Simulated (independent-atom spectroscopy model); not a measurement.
Simulated: specular X-ray reflectivity by Parratt recursion with Névot-Croce roughness and Henke factors; no beam divergence or background; θ is the grazing angle of incidence, not 2θ. Photon energy 8047.8 eV (λ = 1.5406 Å).

Question: A film of Rh lies on InP (density 4.81 g/cm³, roughness 0.75 nm). What thickness, density and surface roughness give this curve?

```csv
θ (°),log₁₀ R
0.07,-0.01
0.09,-0.01
0.11,-0.02
0.13,-0.02
0.15,-0.03
0.17,-0.03
0.19,-0.03
0.21,-0.04
0.23,-0.04
0.25,-0.05
0.27,-0.05
0.29,-0.06
0.31,-0.07
0.33,-0.07
0.35,-0.08
0.37,-0.10
0.39,-0.11
0.41,-0.14
0.43,-0.18
0.45,-0.26
0.47,-0.45
0.49,-0.63
0.51,-0.91
0.53,-0.93
0.55,-1.10
0.57,-1.38
0.59,-1.27
0.61,-1.33
0.63,-1.68
0.65,-1.74
0.67,-1.56
0.69,-1.67
0.71,-2.05
0.73,-2.11
0.75,-1.88
0.77,-1.91
0.79,-2.22
0.81,-2.51
0.83,-2.26
0.85,-2.13
```

Answer: The curve was made with thickness 40 nm, density 11.55 g/cm³ and roughness 0.67 nm. In a fit the fringe spacing fixes the thickness, the fringe contrast, and the critical angle where the film's is the higher one, the density, and the decay at high angle the roughness.
